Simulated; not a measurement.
## Pressure against volume in SmAg

The cell was reached from a generator's guess, though it ends in a space group that the part of the Crystallography Open Database at hand lists for this formula.

The calculation used DFT PBE, scalar-relativistic, plane waves, PAW, and for the lanthanide a 4f-in-core norm-conserving potential. Cutoff 690 eV, Γ-centred 12×12×12 mesh (2-atom cell), Gaussian smearing of 0.10 eV, no spin polarisation.

```cif
data_structure
_symmetry_space_group_name_H-M 'Pm-3m'
_symmetry_Int_Tables_number 221
_cell_length_a 3.7016
_cell_length_b 3.7016
_cell_length_c 3.7016
_cell_angle_alpha 90.000
_cell_angle_beta 90.000
_cell_angle_gamma 90.000
_cell_volume 50.72
loop_
_atom_site_label
_atom_site_type_symbol
_atom_site_symmetry_multiplicity
_atom_site_Wyckoff_symbol
_atom_site_fract_x
_atom_site_fract_y
_atom_site_fract_z
_atom_site_occupancy
Sm1 Sm 1 a 0.00000 0.00000 0.00000 1
Ag1 Ag 1 b 0.50000 0.50000 0.50000 1
```

The cell was set to several volumes, with shape and atoms relaxed at each where symmetry leaves them free. Pressure is positive in compression, and energies count from the lowest row. No row has a gap on its mesh.

```
row  V (Å³/atom)  P (GPa)  ΔE (meV/atom)
  1       22.316    10.43           88.1
  2       23.077     7.16           46.6
  3       23.837        ?              ?
  4       24.598     2.00            4.5
  5       25.359    -0.02            0.0
  6       26.120    -1.74            4.4
  7       26.881    -3.20           16.3
  8       27.895    -4.81           41.8
```

Problem. Find B = −V·ΔP/ΔV from rows 4 and 6 and from rows 1 and 2, and from the two its slope B′ and its value B0 at zero pressure.

Solution. Rows 4 and 6 give −(24.598 + 26.120)/2 × (-1.74 − (2.00))/(26.120 − 24.598) = 62.3 GPa at a mean pressure of 0.13 GPa. Rows 1 and 2 give −(22.316 + 23.077)/2 × (7.16 − (10.43))/(23.077 − 22.316) = 97.5 GPa at a mean pressure of 8.79 GPa. So B′ = (97.5 − 62.3)/(8.79 − (0.13)) = 4.06 and B0 = 62.3 − 4.06 × (0.13) = 61.8 GPa. A third-order Birch–Murnaghan fit to all the energies gives B0 = 62.1 GPa and B′ = 4.4.

Problem. Estimate the pressure and energy of row 3.

Solution. From row 5, V0 = 25.359 × (1 + (-0.02)/61.8) = 25.351 Å³/atom. Murnaghan's form P = (B0/B′)·[(V0/V)^B′ − 1] gives (61.8/4.06) × [(25.351/23.837)^4.06 − 1] = 4.32 GPa; the computed pressure is 4.37 GPa, so the estimate is off by -0.05 GPa. The work of compression from row 4, with the mean of the two pressures, gives ΔE = 4.5 + (4.32 + 2.00)/2 × (24.598 − 23.837)/160.2 × 1000 = 19.5 meV/atom (1 eV/Å³ = 160.2 GPa); the computed value is 19.4 meV/atom.

All volumes keep the k mesh of the relaxed cell. A later test with randomly moved atoms came back to the same energy, though modes that don't fit the test's cell weren't probed.

The lanthanide is trivalent by construction, without f bands, f moments or other valences.

Wall time of the runs with 2 atoms in the input, where recorded: PBE single point (7 runs), 7 to 12 s each; PBE cell relaxation (2 runs), 16 to 22 s each. They ran on one thread of Arm Neoverse V2. Launch command: `dft run input.yaml --threads 1 --pin off --max-ram 2816MiB --backend cpu --events-out ev --progress --plain --runs-dir out`. The times give a sense of scale, and aren't a controlled comparison. The hosts were shared, and the program was a development build.
